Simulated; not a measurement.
SnS:
```cif
data_S4Sn4
_chemical_formula_sum 'Sn4 S4'
_space_group_name_H-M_alt 'Pnma'
_space_group_IT_number 62
_space_group_name_Hall '-P 2ac 2n'
_cell_length_a 8.01205
_cell_length_b 3.96684
_cell_length_c 5.85270
_cell_angle_alpha 90.000
_cell_angle_beta 90.000
_cell_angle_gamma 90.000
loop_
_space_group_symop_operation_xyz
  'x, y, z'
  '-x, -y, -z'
  '-x+1/2, -y, z+1/2'
  'x+1/2, y, -z+1/2'
  'x+1/2, -y+1/2, -z+1/2'
  '-x+1/2, y+1/2, z+1/2'
  '-x, y+1/2, -z'
  'x, -y+1/2, z'
loop_
_atom_site_label
_atom_site_type_symbol
_atom_site_symmetry_multiplicity
_atom_site_Wyckoff_symbol
_atom_site_fract_x
_atom_site_fract_y
_atom_site_fract_z
_atom_site_occupancy
Sn1 Sn 4 c 0.10911 0.25000 0.81137 1
S1 S 4 c 0.16751 0.25000 0.36819 1
```

Relaxed at zero pressure with plane-wave PAW PBEsol.

The volume is raised by 9 % and shape and atoms relax at that volume. What pressure results, and how do the axes share the change?

-2.3 GPa; a 6.7 %, b 0.6 %, c 1.6 %; the energy rises by 18 meV/atom.

Give the new structure.


Space group Pnma (No. 62); a = 8.5456 Å, b = 3.9920 Å, c = 5.9435 Å, α = β = γ = 90.00°

```tsv
atom	site	symmetry	x	y	z
Sn	4c	.m.	0.1217	0.2500	0.8165
S	4c	.m.	0.1737	0.2500	0.3745
```

The phase is kept; no other phase was compared at this pressure.

Symmetry was held in the PBEsol relaxation; of distortions, only those at the zone centre were tested. The volume moved by 38 % from the start of the relaxation. Spin–orbit coupling is left out wherever it is not named.

Potentials: the later of the program's two PAW sets.
